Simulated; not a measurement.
Data:

Hf3N4:
```
Hf3N4
1.0
   -3.32551     3.32551     3.32551
    3.32551    -3.32551     3.32551
    3.32551     3.32551    -3.32551
Hf N
6 8
Cartesian
  2.49414   0.00000   1.66276
  1.66276   2.49414   0.00000
  0.83138   0.00000   4.98827
  4.98827   0.83138   0.00000
  0.00000   1.66276   2.49414
  0.00000   4.98827   0.83138
  0.46377   0.46377   0.46377
 -1.19898   1.19898   4.52450
 -0.46377   2.86174   0.46377
  4.52450  -1.19898   1.19898
  0.46377  -0.46377   2.86174
  2.12653   2.12653   2.12653
  2.86174   0.46377  -0.46377
  1.19898   4.52450  -1.19898
```

This is the PBEsol-relaxed structure.

### Question
All from DFT-PBEsol with PAW potentials, unless another level is named. Predict the formation energy from the elements (no fitted shifts).

### Answer
-165 kJ/mol of atoms.

### Question
What about the hole effective mass with spin–orbit coupling, band 1 of 2 at the edge?

### Answer
5.3 along [100], 1.2 along [110], 0.86 along [111] (mₑ).

### Question
Next, the hole effective mass, band 2 of 3 at the edge?

### Answer
5.4 along [100], 0.61 along [110], 0.87 along [111] (mₑ).

### Question
What about the gap with spin–orbit coupling?

### Answer
0.91 eV.

Space group I-43d. The PBEsol relaxation kept the symmetry of its start. No spin polarisation was allowed. The references are the lowest solids computed at this level, not always the standard phases (solids in place of the gases). Scalar-relativistic: spin–orbit coupling is off unless named, which matters more the heavier the elements.

Potentials: the later of the program's two PAW sets.
